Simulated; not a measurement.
Here is the system:

hypothetical TaGe₂ (fluorite)

```
CELL_PARAMETERS angstrom
      0.00000     3.11508     3.11508
      3.11508     0.00000     3.11508
      3.11508     3.11508     0.00000
ATOMIC_POSITIONS crystal
  Ta 0.00000 0.00000 0.00000
  Ge 0.25000 0.25000 0.25000
  Ge 0.75000 0.75000 0.75000
```

In this cell atom 1 (Ta, nearest neighbour Ge at 2.698 Å; its periodic images, 4.4 Å or more away, move with it) is moved by s along Cartesian z, unit vector (0.000, 0.000, 1.000); all other atoms and the cell stay fixed.

The numbers are results of r2SCAN (plane waves to 500 eV, PAW, scalar-relativistic), not measurements. k mesh 10×10×10 (Γ-centred), Fermi-Dirac smearing 0.05 eV. Energies are smeared free energies. With partly filled bands, energies and forces of such displacements shift with the k mesh and the smearing. Spin-orbit coupling is left out, though Ta is heavy. TaGe2 is run without spin polarisation. TaGe2 was placed on the fluorite prototype; in this space group it isn't among the measured cells at hand, so it is a hypothetical phase, unless it forms under other conditions. TaGe2 was relaxed with its symmetry unable to fall. The zero of ΔE is the undisplaced structure.

The scan covers s from -0.810 to 0.810 Å in 11 points.

**Question.** Is this a single well or a double well?

**Answer.** A single well with its minimum at or next to zero displacement.

**Question.** Is the energy the same for equal positive and negative displacements?

**Answer.** Even: the same for both signs. With its periodic images moving along, the atom's site symmetry in this cell is m-3m.

**Question.** What is the force constant k = d²E/ds² of this move at s = 0?

**Answer.** 5.89 eV/Å².

(For displaced atoms, the force is minus the slope of the energy, and its curvature is a force constant, which sets phonon frequencies.)
